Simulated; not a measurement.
Sn2O3 and its competing phases

Method: DFT PBE, scalar-relativistic, plane waves, PAW. All cells share a 420 eV cutoff and Γ-centred k meshes spaced at most about 0.3 Å⁻¹ (about 0.25 or finer for metals, 2π included). No spin polarisation.

Energies over the elements count from the elements' standard structures at the same level (O₂ as a molecule), with no fitted energy shifts. The references include grey tin.

Temperature and zero-point effects are left out. No dispersion correction is applied, so the spacing and binding between layers, chains or molecules are poorly described (Sn2O3 Cmmm, SnO P4/nmm).

The competitors are the elements and 5 reference phases of this chemical system (from databases or known types: Sn2O, Sn3O, Sn3O4, SnO, SnO2), relaxed at the same level; other known phases may be missing.

The candidate was reached from: random cell.

```xyz
5
Lattice="3.0990 -4.4608 0.0000 3.0990 4.4608 0.0000 0.0000 0.0000 5.1729" Properties=species:S:1:pos:R:3 pbc="T T T"
Sn    3.0990   -2.5483    0.0000
Sn    3.0990    2.5483    0.0000
O     3.0990   -3.8001    2.5865
O     3.0990    3.8001    2.5865
O     0.0000    0.0000    0.0000
```

**Question.** Into what would it decompose?

**Answer.** Its formation energy is -0.203 eV/atom. The lowest competing mixture at this composition is this:

```csv
phase,space group,source,share of atoms,ΔE_f (eV/atom)
SnO2,P4_2/mnm (No. 136),Materials Project,0.6000,-1.612
SnO,P4/nmm (No. 129),COD,0.4000,-1.261
```

The mixture lies at -1.472 eV/atom, and the candidate lies 1.27 eV/atom above it. The candidate matches no cell in the subsets of the Crystallography Open Database and the Materials Project at hand. A phase this far over the hull is unlikely to be made. It holds O–O pairs (shortest 1.32 Å, as in superoxide).
